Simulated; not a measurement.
BaMg$_{2}$P$_{2}$:
```
CELL_PARAMETERS angstrom
      4.36799     0.00000     0.00000
     -2.18400     3.78279     0.00000
      0.00000     0.00000     7.60614
ATOMIC_POSITIONS crystal
  Ba 0.00000 0.00000 0.00000
  Mg 0.66667 0.33333 0.37754
  Mg 0.33333 0.66667 0.62246
  P  0.66667 0.33333 0.72250
  P  0.33333 0.66667 0.27750
```

Relaxed with r²SCAN. Special points in fractions of this cell's reciprocal vectors: Γ (0.000, 0.000, 0.000); M (0.500, 0.000, 0.000); K (0.333, 0.333, 0.000); A (0.000, 0.000, 0.500); L (0.500, 0.000, 0.500); H (0.333, 0.333, 0.500).

Question: List the band energies nearest the valence-band maximum at these points for DFT-r²SCAN with spin–orbit coupling with PAW potentials.

Answer: In eV from the valence-band maximum; about four levels below and three above (degenerate sets whole), none deeper than 8.9 eV; points with the same levels are listed once.

```csv
k,below,above
Γ,-0.02 -0.02 0.00 0.00,2.39 2.39 3.16 3.16
M,-1.14 -1.14 -0.89 -0.89,1.46 1.46 4.09 4.09
K,-0.97 -0.97 -0.94 -0.94,3.81 3.81 3.82 3.82
A,-0.48 -0.48 -0.45 -0.45,2.71 2.71 3.61 3.61
L,-0.45 -0.45 -0.36 -0.36,1.72 1.72 2.77 2.77
H,-1.23 -1.23 -1.23 -1.23,3.12 3.12 3.15 3.15
```

Space group P-3m1. The first step of the workflow began from a Materials Project structure, measured or hypothetical; the Crystallography Open Database copy checked does not list it. Whether it is the stable phase at ambient conditions was not checked. The cell was relaxed with r²SCAN under the symmetry of its start; whether a distortion lowers the energy is not shown.

Potentials: the later of the program's two PAW sets.
